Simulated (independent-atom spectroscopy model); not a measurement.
Simulated without chemical shifts from Dirac-Slater cross sections, dipole angular factors and TPP-2M paths; analyser transmission is flat. The TPP-2M gap parameter is set to 0, which shortens the paths if the solid is an insulator. At this photon energy non-dipole terms are ignored and TPP-2M is extrapolated. Listed are full shells bound by more than 14 eV, with kinetic energy above 150 eV and area above 1 % of the strongest (a doublet is listed only if both partners pass the cuts on binding and kinetic energy, and then whole if its stronger partner passes 1 %); Auger lines and the 2s levels of N, O and F are left out, and shallow levels are bands in real solids. Conditions: photon energy 5414.7 eV, 45° between source and analyser; density 5.053 g/cm³.

Q: Which composition gives this spectrum?

```tsv
binding energy (eV)	relative intensity
28.3	2.4
47.2	12.5
51.1	3.6
82.3	13.4
398.7	12.5
403.6	6.5
498.0	25.2
638.7	59.4
649.9	31.5
769.1	83.8
4492.0	100.0
```

In this model the signal per atom, relative to the largest, is 1.00 for the peak at 4492.0, 0.419 for the peak at 769.1.

A. ScMn₂
B. Sc₃Mn
C. Sc₂Mn
D. Sc₂Mn₃

A: A. Assignments: 28.3 Sc 3p, 47.2 Mn 3p, 51.1 Sc 3s, 82.3 Mn 3s, 398.7 Sc 2p3/2, 403.6 Sc 2p1/2, 498.0 Sc 2s, 638.7 Mn 2p3/2, 649.9 Mn 2p1/2, 769.1 Mn 2s, 4492.0 Sc 1s. Intensity over signal per atom gives Sc 100.0/1.00 ≈ 100, Mn 83.8/0.419 ≈ 200, in the ratio 1 : 2.
